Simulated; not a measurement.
Is this Al₄Cu stable against decomposition?

All numbers below come from an electronic-structure code, DFT PBE, scalar-relativistic, plane waves, PAW. Settings: cutoff 420 eV, Γ-centred meshes spaced at most about 0.3 Å⁻¹, and about 0.25 Å⁻¹ or finer for metals (2π included), Gaussian smearing. No spin polarisation.

Formation energies are uncorrected and refer to the elements' standard structures at the same level.

These are static total energies at zero pressure.

The competitors are the elements and 6 reference phases of this chemical system (from databases or known types: Al2Cu, Al3Cu, Al3Cu2, Al4Cu9, AlCu, AlCu3), relaxed at the same level; other known phases may be missing.

The candidate was reached from: Al and Cu ordered on hcp sites.

```cif
data_structure
_symmetry_space_group_name_H-M 'P-6m2'
_symmetry_Int_Tables_number 187
_cell_length_a 2.8241
_cell_length_b 2.8241
_cell_length_c 22.4309
_cell_angle_alpha 90.000
_cell_angle_beta 90.000
_cell_angle_gamma 120.000
_cell_volume 154.93
loop_
_atom_site_label
_atom_site_type_symbol
_atom_site_symmetry_multiplicity
_atom_site_Wyckoff_symbol
_atom_site_fract_x
_atom_site_fract_y
_atom_site_fract_z
_atom_site_occupancy
Al1 Al 2 h 0.33333 0.66667 0.89405 1
Al2 Al 2 h 0.33333 0.66667 0.31869 1
Al3 Al 1 d 0.33333 0.66667 0.50000 1
Al4 Al 1 e 0.66667 0.33333 0.00000 1
Al5 Al 2 i 0.66667 0.33333 0.21281 1
Cu1 Cu 2 i 0.66667 0.33333 0.41005 1
```

Task: Where does it stand against these competitors?

Result: Not stable. Its formation energy is -0.016 eV/atom. The lowest competing mixture at this composition is this:

```csv
phase,space group,source,share of atoms,ΔE_f (eV/atom)
Al,-,element,0.4000,0.000
Al2Cu,Fm-3m (No. 225),Materials Project,0.6000,-0.185
```

The mixture lies at -0.111 eV/atom, and the candidate lies 95 meV/atom above it. The candidate matches no cell in the subsets of the Crystallography Open Database and the Materials Project at hand. It is metastable at best. Whether it is a true minimum wasn't tested by phonons.
